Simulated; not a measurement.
K₂S (anti-fluorite, Fm-3m) at seven volumes, the unnamed program at the r²SCAN level (PAW), scaled uniformly. One row is withheld.

| V (Å³/atom) | P (GPa) | gap on the k-mesh (eV) |
|---|---|---|
| 30.808 | 2.34 | 3.00 |
| 31.824 | 1.43 | 2.92 |
| 32.840 | 0.66 | 2.83 |
| 33.855 | 0.00 | 2.76 |
| 34.871 | -0.56 | 2.68 |
| 35.887 | ? | ? |
| 36.902 | -1.44 | 2.54 |

### Question
Fit the shown pressures and predict the withheld one.

### Answer
P = (3/2)B₀(x^(7/2) − x^(5/2))[1 + (3/4)(B′ − 4)(x − 1)] with x = (V₀/V)^(2/3). Least squares on the six rows gives V₀ = 33.857 Å³/atom, B₀ = 20.2 GPa, B′ = 4.36. At V = 35.887, x = 0.9619 and P = -1.04 GPa. The run itself gave -1.03 GPa.

### Question
Do the same for the gap.

### Answer
A parabola in y = ln(V/V₀) , fitted to the six shown gaps, gives 2.61 eV at y = 0.0582. The run gave 2.61 eV.

Symmetry was held in the r²SCAN relaxation; of distortions, only those at the zone centre were tested.

Potentials: the later of the program's two PAW sets.
